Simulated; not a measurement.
A bilayer cut from bulk GaSe (beta-GaS type, space group P6_3/mmc), in the bulk's stacking and in-plane cell, with 15 Å of vacuum. The upper layer (atoms 5 to 8) slides over the lower.

```
CELL_PARAMETERS angstrom
      3.70481     0.00000     0.00000
      1.85241     3.20846     0.00000
      0.00000     0.00000    27.52489
ATOMIC_POSITIONS crystal
  Se 0.33333 0.33333 0.27184
  Ga 0.66667 0.66667 0.31482
  Ga 0.66667 0.66667 0.40253
  Se 0.33333 0.33333 0.44540
  Se 0.66667 0.66667 0.55460
  Ga 0.33333 0.33333 0.59747
  Ga 0.33333 0.33333 0.68518
  Se 0.66667 0.66667 0.72816
```

In-plane vectors a = (3.705, 0.000) Å, b = (1.852, 3.208) Å, area 11.89 Å². The shift is s times the vector a (length 3.705 Å), so s = 1 restores the start. Atoms relax along the normal only. γ = [E(shift) − E(0)] / area.

Calculation: PBEsol-D3(BJ) (plane waves to 420 eV, PAW, scalar-relativistic). k mesh 10×10×1 (Γ-centred), Fermi-Dirac smearing 0.05 eV. Energies are extrapolated to zero smearing. GaSe was relaxed with its symmetry unable to fall. γ is measured from zero shift.

| s | γ (mJ/m²) |
|---|---|
| 0.000 | 0 |
| 0.083 | 9 |
| 0.167 | 31 |
| 0.250 | 56 |
| 0.333 | withheld |
| 0.417 | 89 |
| 0.500 | 93 |
| 0.583 | 89 |
| 0.667 | withheld |
| 0.750 | 56 |
| 0.833 | 31 |
| 0.917 | 9 |

**Question.** Fit a Fourier form (three harmonics of 1 − cos and sin) to the given rows and predict γ at s = 0.667.

**Answer.** Least squares on the 10 given rows: γ = (46.2)·[1 − cos(2πs)] + (4.7)·[1 − cos(4πs)] + (0.4)·[1 − cos(6πs)], in mJ/m²; root-mean-square residual 0.1 mJ/m². At 0.667 the fit gives 76 mJ/m²; the calculation gives 76 mJ/m², the same to the digits shown. 

(The slope of γ gives the shear force per area between the displaced halves; near zero shift its curvature is an elastic stiffness.)
